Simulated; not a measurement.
PW (CsCl type, space group No. 221) under volume change, the unnamed program at the PBEsol level (PAW), scaled uniformly.

| V (Å³/atom) | E − E(relaxed) (meV/atom) | P (GPa) |
|---|---|---|
| 12.113 | ? | ? |
| 12.512 | 46.5 | 19.76 |
| 12.911 | 11.0 | 9.07 |
| 13.311 | 0.0 | 0.00 |
| 13.710 | 9.8 | -7.69 |
| 14.109 | ? | ? |
| 14.509 | 79.9 | -19.75 |

Task: Some entries are withheld; supply them.

Result: 
- 12.113, E − E(relaxed) (meV/atom): 111.0
- 12.113, P (GPa): 32.34
- 14.109, E − E(relaxed) (meV/atom): 37.4
- 14.109, P (GPa): -14.22

Task: What does a third-order Birch–Murnaghan fit give for V₀, B₀ and B′?

Result: V₀ = 13.31 Å³/atom, B₀ = 278 GPa, B′ = 4.5.

Space group Pm-3m (CsCl type). The cell is a constructed one: a structure type filled with these elements; neither database checked (COD, Materials Project) lists it. COD files the formula under space group No. 62. Its standing as an ambient phase is unchecked. The cell was relaxed with PBEsol under the symmetry of its start; its stability against distortions is not shown here. No spin polarisation was allowed. Spin–orbit coupling is left out wherever it is not named.

Potentials: the earlier of the program's two PAW sets. The files were generated under PBE; for other functionals the program regenerates the frozen cores, and for LDA and PBEsol the local potential too.
